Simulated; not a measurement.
The pitch of a micro-beam scales with √(E/ρ), and the ratio of shear to bulk modulus hints at brittleness.

sapphire serves as the reference. A doubly clamped beam 10 μm long and 500 nm thick, first flexural mode, no residual stress.

Computed with a plane-wave PAW program. K, G: PBE, elastic tensor, Hill average; density, volume per atom: PBE, relaxed cell.

Of the phases: C49 TiSi2 is the metastable form in films. Spin–orbit coupling is left out unless named.

The figures follow from the printed values by these rules: Pugh ratio k = G/K (over about 0.57 points to brittle, under it to ductile behaviour); E = 9KG/(3K + G); bar speed = √(E/ρ); f = 1.028 √(E/ρ) t/L², in MHz for km/s, nm and μm.

```tsv
crystal	K (GPa)	G (GPa)	density (g/cm³)	V (Å³/atom)	k = G/K	E (GPa)	bar speed (km/s)	beam frequency (MHz)
NbSi2 (P6₂22)	175	141	5.60	14.74	…	…	…	…
sapphire (α-Al2O3), reference	230	146	3.87	8.76	0.63	361.5	9.66	49.7
TiSi2 (Cmcm)	130	106	4.01	14.35	…	…	…	…
MoSi2 (I4/mmm)	204	179	6.20	13.58	…	…	…	…
```

Problem. Complete the blanks.

Solution. 
- TiSi2: k = 106/130 = 0.82; E = 9 × 130 × 106/(3 × 130 + 106) = 250 GPa; bar speed: √(250/4.01) = 7.90 km/s; f = 1.028 × 7.90 × 500/10² = 40.6 MHz.
- NbSi2: k = 141/175 = 0.81; E = 9 × 175 × 141/(3 × 175 + 141) = 333.4 GPa; bar speed: √(333.4/5.60) = 7.72 km/s; f = 1.028 × 7.72 × 500/10² = 39.7 MHz.
- MoSi2: k = 179/204 = 0.88; E = 9 × 204 × 179/(3 × 204 + 179) = 415.5 GPa; bar speed: √(415.5/6.20) = 8.19 km/s; f = 1.028 × 8.19 × 500/10² = 42.1 MHz.

In order of beam frequency, highest first: sapphire (49.7 ± 2.3), MoSi2 (42.1 ± 1.9) ≈ TiSi2 (40.6 ± 1.8) ≈ NbSi2 (39.7 ± 1.8). The ± follows from allowances picked for this note (K 10 %, G 10 %, density 4 %), carried to first order and added in quadrature; ≈ joins neighbours closer than their two ± added in quadrature. 0 of the 3 others clearly beat the reference on this figure.

Polycrystal averages of solids that hold B, C, N, O or Si, with a universal anisotropy index under 0.8. Film stress and anchors shift real frequencies, and Pugh's ratio is a rule of thumb. Where several phases of a formula are at hand, those over 0.1 eV/atom above the lowest were not drawn (by r²SCAN where it compared them, else by the largest value; a layered or molecular lowest phase counts only with a dispersion term); other phases could lie lower still. Rows were sampled with a lean to familiar crystals, related or not, whatever their agreement with measurement; tables with many equal figures were not kept. Limits of the draw: G over 60 GPa and over half of K, three elements at most and B, C, N, O or Si among them, no carbonates, anisotropy index under 0.8; for moduli and speeds, an anisotropy index under 2.5, no layered crystals; no unfamiliar magnets, and cubic perovskites only if shown or known to be stable. As a rule kept out of such tables: 4f compounds, open-shell compounds run without a Hubbard term, cells found unstable in the tests at hand, cells close to a higher symmetry, and runs set to a pressure or over 12 % in volume from the crystal's fullest run.
